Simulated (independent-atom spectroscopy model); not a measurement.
**X-ray reflectivity of SiC / GaAs**

Model calculation of the specular X-ray reflectivity by Parratt recursion with Névot-Croce roughness and Henke factors; no beam divergence or background; θ is the grazing angle of incidence, not 2θ. Photon energy 6930.3 eV; layers from the top.

```csv
layer,density (g/cm³),thickness (nm),roughness of its top (nm)
SiC,2.97,1.93,0.21
GaAs,5.32,substrate,0.15
```

(θ (°), log₁₀ R): (0.100, -0.01), (0.150, -0.01), (0.200, -0.02), (0.250, -0.03), (0.300, -0.05), (0.350, -0.12), (0.400, -0.83), (0.450, -1.26), (0.500, -1.57), (0.550, -1.83), (0.600, -2.06), (0.650, -2.27), (0.700, -2.47), (0.750, -2.65), (0.800, -2.83), (0.850, -3.01), (0.900, -3.18), (0.950, -3.35), (1.000, -3.52), (1.050, -3.69), (1.100, -3.86), (1.150, -4.03), (1.200, -4.20), (1.250, -4.35), (1.300, -4.49), (1.350, -4.60), (1.400, -4.67), (1.450, -4.71), (1.500, -4.71), (1.550, -4.70), (1.600, -4.68), (1.650, -4.65), (1.700, -4.62), (1.750, -4.60), (1.800, -4.58), (1.850, -4.57), (1.900, -4.56), (1.950, -4.56), (2.000, -4.56), (2.050, -4.56)

The reflectivity stays below one half from 0.4° on. Away from its ends the grid shows 1 minimum deeper than 0.02 in log₁₀ R, and log₁₀ R is -4.6 at 2.05°.
